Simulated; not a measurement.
Consider the following.

TiC:
```cif
data_CTi
_chemical_formula_sum 'Ti1 C1'
_space_group_name_H-M_alt 'P 1'
_space_group_IT_number 1
_cell_length_a 3.06391
_cell_length_b 3.06391
_cell_length_c 3.06391
_cell_angle_alpha 60.000
_cell_angle_beta 60.000
_cell_angle_gamma 60.000
loop_
_space_group_symop_operation_xyz
  'x, y, z'
loop_
_atom_site_label
_atom_site_type_symbol
_atom_site_fract_x
_atom_site_fract_y
_atom_site_fract_z
_atom_site_occupancy
Ti1 Ti 0.00000 0.00000 0.00000 1
C1 C 0.50000 0.50000 0.50000 1
```

This is the PBE-relaxed structure.

**Question.** All from plane-wave PAW PBE, unless another level is named. Estimate the electronic character.

**Answer.** metallic (no gap).

**Question.** Next, the formation energy from the elements (no fitted shifts)?

**Answer.** -0.83 eV/atom.

**Question.** Predict the density of states at the Fermi level.

**Answer.** 0.14 states/eV per atom (mean over ±0.08 eV).

Space group Fm-3m (rock salt). Symmetry was held in the PBE relaxation. No spin polarisation was allowed. The references are the lowest solids computed at this level, not always the standard phases.

Potentials: the later of the program's two PAW sets.
